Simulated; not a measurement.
**PaGe (space group Fm-3m, from a cell of ThGe)**

Level of theory: DFT, PBE+U (U_eff = 3 eV on Pa 5f), scalar-relativistic, collinear spin; plane waves to 420 eV with PAW datasets, Γ-centred 8×8×8 mesh, 0.05 eV Gaussian smearing. The datasets are the program's generated set soft_2.

```
Pa Ge
1.0
     0.00000    2.98729    2.98729
     2.98729    0.00000    2.98729
     2.98729    2.98729    0.00000
Pa Ge
1 1
Direct
  0.50000 0.50000 0.50000
  0.00000 0.00000 0.00000
```

The structure was built from a prototype; whether the compound forms in it isn't claimed.

Magnetic state: ferromagnetic, site spin moments Pa 0.89 μB.

The cell has space group Fm-3m (read at 0.01 Å). In it the stress is 0.00, 0.00, 0.00, -0.45, -0.45, -0.45 GPa, so the shape isn't fully relaxed, and the largest force component 0.000 eV/Å. Each change below starts from this cell, without further relaxation. Stress is in GPa, positive in compression, in the order xx, yy, zz, yz, xz, xy; energies are counted from the cell above and are free energies with the smearing's entropy, which match forces and stress in a metal.

Question: What stress follows from an engineering strain of -2 % in xy, atoms carried along?

Answer: 0.09, 0.09, -0.39, -0.34, -0.34, -0.05 GPa; the energy changes by -2.1 meV per cell.
The change of the stress over the strain gives a clamped-atom stiffness of about 20 GPa for this component.

Open d and f shells can converge to several self-consistent states; this is the one that the run reached. These numbers lack spin–orbit coupling. The order of the orbitals lowers the symmetry, along an axis that is one of several equivalent ones. Site moments are of spin, integrated over atomic spheres. A displaced or strained copy of the relaxed cell lay 1.1 meV/atom lower, so the structure isn't a true minimum at this level, unless the mesh, which matters in a metal, makes it so. A U this large suits insulating oxides and halides; in metallic or weakly ionic compounds it tends to overlocalise the f shell and to swell the cell, often by several per cent. Moments, order and f weight that it makes in a metal aren't predictions.

Of two timed runs behind this (inputs of 2 atoms), the shorter took 26 s of wall time and the longer 1.9 min, on 2 threads of Arm Neoverse V1. Of these: PBE+U single point, 1.9 min. Launch command: `dft run input.yaml --threads 2 --pin off --max-ram 3072MiB --backend cpu --events-out ev --progress --plain --runs-dir out`. The hosts were shared with other jobs. The program was a development build.
